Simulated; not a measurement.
A relaxation computed with an electronic-structure code, from input to last step.

```yaml
crystal:
  lattice:
    - [0.0, 4.633090323, -4.633090323]
    - [4.633090323, 4.633090323, 0.0]
    - [4.633090323, 0.0, -4.633090323]
  atoms:
    - { symbol: Tl, position: [0.5, 0.0, 0.5] }
    - { symbol: Al, position: [0.5, 0.5, 0.5] }
    - { symbol: Tl, position: [0.0, 0.0, 0.5] }
    - { symbol: Tl, position: [0.0, 0.5, 0.5] }
    - { symbol: Tl, position: [0.5, 0.0, 0.0] }
    - { symbol: Al, position: [0.5, 0.5, 0.0] }
    - { symbol: Tl, position: [0.0, 0.0, 0.0] }
    - { symbol: Tl, position: [0.0, 0.5, 0.0] }
basis:
  ecutwfc: 420
kpoints:
  mp_grid: { grid: [8, 8, 8] }
hamiltonian:
  xc: pbesol
scf:
  occupations: { method: gaussian, width: 0.1 }
output:
  forces: true
  stress: true
  eigenvalues: true
relax:
  adjacent_minimum: "off"
  f_tol: 0.015
  max_steps: 60
  cell: { stress_tol: 0.15 }
```

```bash
dft run input.yaml --threads 1 --pin off --max-ram 2560MiB --backend cpu --events-out ev --progress --plain --runs-dir out
```

These are results of DFT PBEsol, scalar-relativistic, plane waves, PAW, not measurements.

Of 4 frames 4 are shown, positions in Å and forces in eV/Å; the SCF threshold varies from step to step. Steps run on the plane waves of an earlier cell, with a Pulay correction in the pressure. The basis is chosen afresh for the last frame, the zero of the energies, and at times for earlier ones too; energy and pressure step there, also at an unchanged geometry.

```xyz
8
Lattice="0.0000 4.6331 -4.6331 4.6331 4.6331 0.0000 4.6331 0.0000 -4.6331" Properties=species:S:1:pos:R:3:forces:R:3 pbc="T T T" step=1 free_energy_over_end_meV_per_atom=6.28 pressure_GPa=1.98
Tl    2.3165    2.3165   -4.6331    0.0000    0.0000    0.0000
Al    4.6331    4.6331   -4.6331    0.0000    0.0000    0.0000
Tl    2.3165    0.0000   -2.3165    0.0000    0.0000    0.0000
Tl    4.6331    2.3165   -2.3165    0.0000    0.0000    0.0000
Tl    0.0000    2.3165   -2.3165    0.0000    0.0000    0.0000
Al    2.3165    4.6331   -2.3165    0.0000    0.0000    0.0000
Tl    0.0000    0.0000    0.0000    0.0000    0.0000    0.0000
Tl    2.3165    2.3165    0.0000    0.0000    0.0000    0.0000
8
Lattice="0.0084 4.7124 -4.7150 4.7150 4.7124 -0.0084 4.7234 0.0000 -4.7234" Properties=species:S:1:pos:R:3:forces:R:3 pbc="T T T" step=2 free_energy_over_end_meV_per_atom=0.74 pressure_GPa=-0.44
Tl    2.3659    2.3562   -4.7192    0.0000    0.0000    0.0000
Al    4.7234    4.7124   -4.7234    0.0000    0.0000    0.0000
Tl    2.3617    0.0000   -2.3617    0.0000    0.0000    0.0000
Tl    4.7192    2.3562   -2.3659    0.0000    0.0000    0.0000
Tl    0.0042    2.3562   -2.3575    0.0000    0.0000    0.0000
Al    2.3617    4.7124   -2.3617    0.0000    0.0000    0.0000
Tl    0.0000    0.0000    0.0000    0.0000    0.0000    0.0000
Tl    2.3575    2.3562   -0.0042    0.0000    0.0000    0.0000
8
Lattice="0.0100 4.6972 -4.7000 4.7000 4.6972 -0.0100 4.7100 0.0000 -4.7100" Properties=species:S:1:pos:R:3:forces:R:3 pbc="T T T" step=3 free_energy_over_end_meV_per_atom=0.29 pressure_GPa=-0.04
Tl    2.3600    2.3486   -4.7050    0.0000    0.0000    0.0000
Al    4.7100    4.6972   -4.7100    0.0000    0.0000    0.0000
Tl    2.3550    0.0000   -2.3550    0.0000    0.0000    0.0000
Tl    4.7050    2.3486   -2.3600    0.0000    0.0000    0.0000
Tl    0.0050    2.3486   -2.3500    0.0000    0.0000    0.0000
Al    2.3550    4.6972   -2.3550    0.0000    0.0000    0.0000
Tl    0.0000    0.0000    0.0000    0.0000    0.0000    0.0000
Tl    2.3500    2.3486   -0.0050    0.0000    0.0000    0.0000
8
Lattice="0.0100 4.6972 -4.7000 4.7000 4.6972 -0.0100 4.7100 0.0000 -4.7100" Properties=species:S:1:pos:R:3:forces:R:3 pbc="T T T" step=4 free_energy_over_end_meV_per_atom=0.00 pressure_GPa=-0.04
Tl    2.3600    2.3486   -4.7050    0.0000    0.0000    0.0000
Al    4.7100    4.6972   -4.7100    0.0000    0.0000    0.0000
Tl    2.3550    0.0000   -2.3550    0.0000    0.0000    0.0000
Tl    4.7050    2.3486   -2.3600    0.0000    0.0000    0.0000
Tl    0.0050    2.3486   -2.3500    0.0000    0.0000    0.0000
Al    2.3550    4.6972   -2.3550    0.0000    0.0000    0.0000
Tl    0.0000    0.0000    0.0000    0.0000    0.0000    0.0000
Tl    2.3500    2.3486   -0.0050    0.0000    0.0000    0.0000
```

It took 2.1 min on 1 thread of Intel(R) Xeon(R) Platinum 8375C CPU @ 2.90GHz (Ice Lake), with other jobs on the host, peak memory 0.96 GiB.

Spin–orbit coupling is left out, which can shift energies with elements as heavy as these.